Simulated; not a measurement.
CoCl$_{2}$ (R-3m), relaxed with r²SCAN+D4 (plane waves, PAW): a = b = 3.535 Å, c = 17.353 Å, α = β = 90.00°, γ = 120.00°.

```
Quantity                                                                       Result
---------------------------  --------------------------------------------------------
gap (eV)                                                                         1.53
ΔH_f (eV/atom)                                                                  -0.94
spin order and moments (μB)  ferromagnetic; net 1.00 per atom; largest site about 2.6
```

Q: The same phase is relaxed and computed with PBEsol in the same code. What are the cell and these values now?

A: a = 3.4287 Å, b = 3.4287 Å, c = 18.5595 Å, α = 90.00°, β = 90.00°, γ = 120.00°.

- gap (eV): none
- ΔH_f (eV/atom): -0.52
- spin order and moments (μB): ferromagnetic; net 1.00 per atom; largest site about 2.4

Spin orders computed, not proven ground states: CoCl2, R-3m (Co on 3a, Cl on 6c) with r²SCAN+D4 ferromagnetic; CoCl2, R-3m (Co on 3a, Cl on 6c) with PBEsol ferromagnetic. Standing as an ambient phase not checked: CoCl2, R-3m (Co on 3a, Cl on 6c). Weakly bound layers, chains or molecules computed without a dispersion correction, so cells and soft constants are ill determined: CoCl2, R-3m (Co on 3a, Cl on 6c) with PBEsol. All cells were relaxed under the symmetry of their starts (and spin orders); stability against distortions was not tested throughout.

Potentials: the later of the program's two PAW sets.

The program is a plane-wave DFT code.

Formation energies count from the lowest solids of the elements computed at the same level, not from gases.
